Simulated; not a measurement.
YSi2Ru3, in the lowest among the structures calculated here: P6/mmm (No. 191), hP6; a = 5.492 Å, b = 5.492 Å, c = 3.610 Å, α = 90.00°, β = 90.00°, γ = 120.00°; Y 1a (0.000, 0.000, 0.000); Si 2c (0.333, 0.667, 0.000); Ru 3g (0.500, 0.500, 0.500). The numbers are results of PBEsol (plane waves to 420 eV, PAW, scalar-relativistic), not measurements. Element references, the lowest calculated here: Ru (P6₃/mmc), Y (R-3m, not the ambient form), Si (Fd-3m).

Total energies (eV/atom, σ → 0; comparable only within this code, potentials and settings):

| phase | E (eV/atom) |
|---|---|
| YSi2Ru3 (P6/mmm) | -3748.604 |
| Ru (P6₃/mmc) | -5816.504 |
| Y (R-3m) | -3795.074 |
| Si (Fd-3m) | -621.492 |

Question: What is the formation energy of this P6/mmm form of YSi2Ru3 from the elements?

Answer: E_f = -3748.604 − [1 × (-3795.074) + 2 × (-621.492) + 3 × (-5816.504)] / 6 = -0.68 eV/atom (-4.1 eV per formula unit).

Static energies, no anion corrections, no zero-point energy. Values are rounded to 0.01 eV/atom. The compounds carry no spin polarisation. The relaxed primitive cell holds an odd number of electrons. A magnetic state may lie lower.
